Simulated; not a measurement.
ThTl (CrB-type structure)

Method: PBEsol, scalar-relativistic; no spin polarisation; PAW, 420 eV, 8×8×8 k-mesh, Gaussian smearing of 0.05 eV; PAW files: the program's generated set soft_2.

```xyz
4
Lattice="2.2971 -5.8679 0.0000 2.2971 5.8679 0.0000 0.0000 0.0000 4.4162" Properties=species:S:1:pos:R:3 pbc="T T T"
Th    2.2971   -4.2328    1.1041
Th    2.2971    4.2328    3.3122
Tl    2.2971   -1.0197    1.1041
Tl    2.2971    1.0197    3.3122
```

This is a trial structure; measured cells of the compound in the Crystallography Open Database are in space group Pbcm.

Cell and atoms are those of this level's equilibrium.

The cell has space group Cmcm (read at 0.01 Å). In it the stress is -0.12, -0.12, -0.11, 0.00, 0.00, 0.00 GPa and the largest force component 0.001 eV/Å. Each change below starts from this cell, without further relaxation. Stress is in GPa, positive in compression, in the order xx, yy, zz, yz, xz, xy; energies are counted from the cell above and are free energies with the smearing's entropy, which match forces and stress in a metal.

What happens when atom 2 (Th) is moved by 0.02 Å along z?

The energy changes by 1.1 meV per cell, and the force on it along the shift is -0.106 eV/Å (−F/u = 5.32 eV/Å²). Stress: -0.11, -0.12, -0.11, 0.08, 0.00, 0.00.
```tsv
atom	Fx (eV/Å)	Fy	Fz
Th1	0.000	-0.001	0.025
Th2	0.000	0.000	-0.106
Tl3	0.000	0.001	0.080
Tl4	0.000	0.000	0.001
```
In a harmonic crystal the energy would rise by −½F·u = ½ × 5.32 × 0.02² eV = 1.1 meV, which matches.

What stress follows from an engineering strain of 3 % in yz, atoms carried along?

-0.12, -0.12, -0.06, -0.88, 0.00, 0.00 GPa; the energy changes by 9.9 meV per cell.
| atom | Fx (eV/Å) | Fy | Fz |
| --- | --- | --- | --- |
| Th1 | 0.000 | -0.001 | -0.088 |
| Th2 | 0.000 | 0.001 | 0.088 |
| Tl3 | 0.000 | -0.017 | 0.086 |
| Tl4 | 0.000 | 0.017 | -0.086 |
The change of the stress over the strain gives a clamped-atom stiffness of about 29 GPa for this component.
In a harmonic crystal the energy would rise by V(½Cε² − σ₀ε), with σ₀ the stress of the unstrained cell, = 9.8 meV, which matches.

For elements this heavy, spin–orbit coupling would shift levels and gaps; it isn't included here.

Cost: 3 timed runs behind this (PBEsol single point; inputs of 4 atoms) took 9.5 to 24 s of wall time each, on 4 threads (processor not recorded). The program was a development build.
